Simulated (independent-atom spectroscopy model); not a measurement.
**Electron-excited X-ray lines of Li₂ZnSi**

Material: Li₂ZnSi, density 2.775 g/cm³ (from a cell in the Crystallography Open Database). Calculated thin-foil intensities (RBEB ionisation, xraylib yields and rates) for an ideal detector. Only a fixed set of main lines is modelled (Kα, Kβ; from Sc Lℓ, Lη, Lα, Lβ1-4,6,15, Lγ1-3; from Gd Mα and Mβ, which are rough), and Siegbahn partners within 80 eV are merged at their weighted mean. Lines under 0.5 % are left out.

Input settings:

```yaml
task: "edx"
elements: ["Li", "Zn", "Si"]
counts: [2, 1, 1]
density: 2.775   # g/cm^3
beam_energy: 200.0   # keV
range_end: 20   # keV
```

Conditions: 200 keV beam, spectrum up to 20 keV.

Peaks as energy (keV) (assignment, relative intensity): 0.884 (Zn Lℓ, 5.6), 0.907 (Zn Lη, 2.0), 1.012 (Zn Lα1,2, 100.0), 1.035 (Zn Lβ1, 38.9), 1.107 (Zn Lβ3,4, 5.2), 1.740 (Si Kα1,2, 87.6), 1.836 (Si Kβ1,3, 2.4), 8.631 (Zn Kα1,2, 93.6), 9.572 (Zn Kβ1,3, 12.8).

Question: How do the shares of the listed intensity compare with the atomic fractions?

Answer: Zn: 74.2 % of the intensity, 25.0 % of the atoms; Si: 25.8 % of the intensity, 25.0 % of the atoms. Ionisation cross sections and fluorescence yields differ from line to line. No peak is listed for Li (not excited, outside the range or under the cut).
